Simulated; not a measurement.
**A decomposition energy, worked out: TiNb3B**

Method: DFT PBE, scalar-relativistic, plane waves, PAW. Settings: cutoff 420 eV, Γ-centred meshes spaced at most about 0.3 Å⁻¹, and about 0.25 Å⁻¹ or finer for metals (2π included), Gaussian smearing. No spin polarisation.

Formation energies are uncorrected and refer to the elements' standard structures at the same level.

All energies are static (0 K, no zero-point motion).

A trial structure of TiNb3B (reached from: CsAuBr3 type (Pm-3m); relaxed: space group Pm-3m (No. 221), a = 4.394 Å) has a formation energy of 0.056 eV/atom. At its composition the lowest mixture among the elements and 15 reference phases computed alike (others may be missing) consists of these:

| phase | source | ΔE_f (eV/atom) |
| --- | --- | --- |
| Nb (solid) | element | 0.000 |
| TiB (Pnma) | Materials Project | -0.842 |

Question: Write the balanced decomposition and find its energy per atom, per formula unit and per mole of formula units.

Answer: Balancing Ti, Nb and B gives TiNb3B → 3 Nb + TiB. The left side holds 5 atoms, and the products take 3/5 (Nb) and 2/5 (TiB) of them. The mixture therefore lies at 3/5 × (0.000) + 2/5 × (-0.842) = -0.337 eV/atom. The reaction energy is -0.337 − (0.056) = -0.393 eV/atom. Times 5 atoms that is -1.965 eV per TiNb3B, and times 96.485 it is -190 kJ per mole of TiNb3B. Decomposition is downhill, so the trial structure is unstable against this mixture.
